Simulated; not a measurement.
According to PBE in a plane-wave PAW code, InSb in the wurtzite structure (P6_3mc) relaxes to a = 4.680 Å, c = 7.700 Å. In has 4 nearest neighbours from 2.87 Å (tetrahedral); Sb has 4 nearest neighbours from 2.87 Å (tetrahedral). Against the elements it lies at -0.11 eV/atom, with no fitted shifts.

Electronic character: no gap, with almost no states at the Fermi level (zero-gap or semimetallic).

The bulk modulus is 36.5 GPa.

The first step of the workflow began from a Materials Project structure, measured or hypothetical; the Crystallography Open Database copy checked does not list it. It is not the phase usual at ambient conditions (space group No. 216). The PBE relaxation kept the symmetry of its start; its stability against distortions is not shown here. The references are the lowest solids computed at this level, not always the standard phases. Spin–orbit coupling is left out wherever it is not named.

Potentials: the later of the program's two PAW sets.
